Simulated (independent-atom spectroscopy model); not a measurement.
Angle-resolved photoemission from 0.69 nm Sn on Si

Model calculation of the angle-resolved photoelectron peak ratio of a uniform film on a substrate, with effective attenuation lengths from TPP-2M inelastic mean free paths (nominal band gaps) corrected for elastic scattering by the single-scattering albedo, Dirac-Hartree-Slater cross sections, magic-angle geometry in the dipole approximation. Angles are from the surface normal. Film Sn (6.51 g/cm³) on Si (2.33 g/cm³), photon energy 1486.7 eV, peaks Sn 3d5/2 (film) and Si 2s (substrate).

Attenuation lengths: 1.87 nm for the film peak in the film, 2.38 nm for the substrate peak in the film and 2.75 nm in the substrate.

The ratio is R = R∞·[1 − exp(−d/(L_f cos θ))]/exp(−d/(L_s cos θ)), with L_f and L_s the first two lengths and R∞ = 6.818 the ratio of the bulk signals, which holds the third.

```
emission angle (°)  film/substrate ratio
                 0                  2.82
                10                  2.86
                20                  3.02
                30                  3.31
                40                  3.81
                45                  4.18
                50                  4.68
                55                  5.37
```
